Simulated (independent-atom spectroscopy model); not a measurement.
X-ray reflectivity of Ag / GaN

Simulated: specular X-ray reflectivity by Parratt recursion with Névot-Croce roughness and Henke factors; no beam divergence or background; θ is the grazing angle of incidence, not 2θ. Photon energy 6930.3 eV; layers from the top.

```
layer  density (g/cm³)  thickness (nm)  roughness of its top (nm)
   Ag            10.21            16.5                       0.17
  GaN             6.15       substrate                       0.94
```

```
θ (°)  log₁₀ R
  0.1    -0.02
 0.15    -0.03
  0.2    -0.04
 0.25    -0.06
  0.3    -0.07
 0.35    -0.10
  0.4    -0.13
 0.45    -0.20
  0.5    -0.35
 0.55    -0.74
  0.6    -1.25
 0.65    -1.22
  0.7    -1.33
 0.75    -1.66
  0.8    -2.02
 0.85    -2.00
  0.9    -1.94
 0.95    -2.04
    1    -2.28
 1.05    -2.54
  1.1    -2.58
 1.15    -2.51
  1.2    -2.53
 1.25    -2.67
  1.3    -2.86
 1.35    -2.99
  1.4    -2.99
 1.45    -2.97
  1.5    -3.01
 1.55    -3.12
  1.6    -3.25
 1.65    -3.33
  1.7    -3.34
 1.75    -3.35
  1.8    -3.40
 1.85    -3.48
  1.9    -3.56
 1.95    -3.62
    2    -3.65
 2.05    -3.67
  2.1    -3.72
 2.15    -3.78
  2.2    -3.84
 2.25    -3.88
  2.3    -3.92
 2.35    -3.95
  2.4    -3.99
 2.45    -4.04
  2.5    -4.08
 2.55    -4.13
  2.6    -4.16
 2.65    -4.20
  2.7    -4.23
 2.75    -4.27
  2.8    -4.31
 2.85    -4.35
  2.9    -4.38
 2.95    -4.42
    3    -4.45
 3.05    -4.49
```

The reflectivity stays below one half from 0.5° on. Away from its ends the grid shows 4 minima deeper than 0.02 in log₁₀ R, and log₁₀ R is -4.5 at 3.05°.
